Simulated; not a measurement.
ZrMo2 (cubic Laves (MgCu2 type)), relaxed with PBE (plane waves, PAW): a = 7.6111 Å, b = 7.6111 Å, c = 7.6111 Å, α = 90.00°, β = 90.00°, γ = 90.00°.

- ΔH_f (eV/atom): -0.14

Task: The same phase is relaxed and computed with r²SCAN in the same code. What are the cell and these values now?

Result: a = 7.5950 Å, b = 7.5950 Å, c = 7.5950 Å, α = 90.00°, β = 90.00°, γ = 90.00°.

- ΔH_f (eV/atom) = -0.14

Standing as an ambient phase not checked: ZrMo2, cubic Laves (MgCu2 type). All cells were relaxed under the symmetry of their starts (and spin orders); stability against distortions was not tested throughout. Rows with no word on spin ran without spin polarisation. Scalar-relativistic: spin–orbit coupling is off unless named, which matters more the heavier the elements.

Potentials: the later of the program's two PAW sets.

The program is a plane-wave DFT code.

Formation energies count from the lowest solids of the elements computed at the same level, not from gases.
